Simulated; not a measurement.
**Ga2BiP: course of a relaxation**

Level of theory: DFT PBEsol, scalar-relativistic, plane waves, PAW. Run with 420 eV cutoff, 12×12×12 k-mesh, Gaussian smearing of 0.10 eV, no spin polarisation.

What was changed in Ga2AsP: As → Bi on all its sites, cell and atoms relaxed.

Spin–orbit coupling is left out, which can shift energies with elements as heavy as these.

Command:

```bash
dft run input.yaml --threads 1 --pin off --max-ram 2560MiB --backend cpu --events-out ev --progress --plain --runs-dir out
```

Input:

```yaml
crystal:
  lattice:
    - [2.0689333931, 1.1944992514, 6.8953195997]
    - [-2.0689333931, 1.1944992514, 6.8953195997]
    - [0.0, -2.3889985029, 6.8953195997]
  atoms:
    - { symbol: Ga, position: [0.9899104201, 0.9899104201, 0.9899104201] }
    - { symbol: Ga, position: [0.511680681, 0.511680681, 0.511680681] }
    - { symbol: P, position: [0.625353238, 0.625353238, 0.625353238] }
    - { symbol: Bi, position: [0.1230556508, 0.1230556508, 0.1230556508] }
basis:
  ecutwfc: 420
kpoints:
  mp_grid: { grid: [12, 12, 12] }
hamiltonian:
  xc: pbesol
scf:
  occupations: { method: gaussian, width: 0.1 }
output:
  forces: true
  stress: true
  eigenvalues: true
relax:
  adjacent_minimum: "off"
  f_tol: 0.01
  max_steps: 60
  cell: { stress_tol: 0.1 }
```

F is the free energy. Steps run on the plane waves of an earlier cell, but the last one, and at times one on the way, on a freshly chosen basis, so a repeated geometry can differ a little in energy.

Steps:

```tsv
step	F − F(1) (eV)	largest force component (eV/Å)	V (Å³/atom)	P (GPa)
1	0.0000	0.044	25.561	-0.02
2	-0.0005	0.024	25.532	0.06
3	-0.0005	0.002	25.569	-0.01
4	-0.0005	0.002	25.569	-0.01
```

Relaxed structure:

```
CELL_PARAMETERS angstrom
2.07188 1.19620 6.87797
-2.07188 1.19620 6.87797
0.00000 -2.39240 6.87797
ATOMIC_POSITIONS crystal
Ga 0.99016 0.99016 0.99016
Ga 0.51140 0.51140 0.51140
P 0.62518 0.62518 0.62518
Bi 0.12327 0.12327 0.12327
```

Symmetry: R3m, No. 160, trigonal system. Conventional cell: a = 4.144 Å, b = 4.144 Å, c = 20.634 Å, α = 90.00°, β = 90.00°, γ = 120.00°. Around Ga (site symmetry 3m) lie 3 P at 2.48 Å and 1 Bi at 2.75 Å. Ga (site symmetry 3m) is surrounded by 1 P at 2.35 Å and 3 Bi at 2.65 Å. P (site symmetry 3m) has 4 Ga at 2.35 to 2.48 Å as nearest neighbours. Around Bi (site symmetry 3m) lie 4 Ga at 2.65 to 2.75 Å.

The run converged. The run took 3.3 min on 1 thread of Arm Neoverse V2, on a shared host, peak memory 0.68 GiB.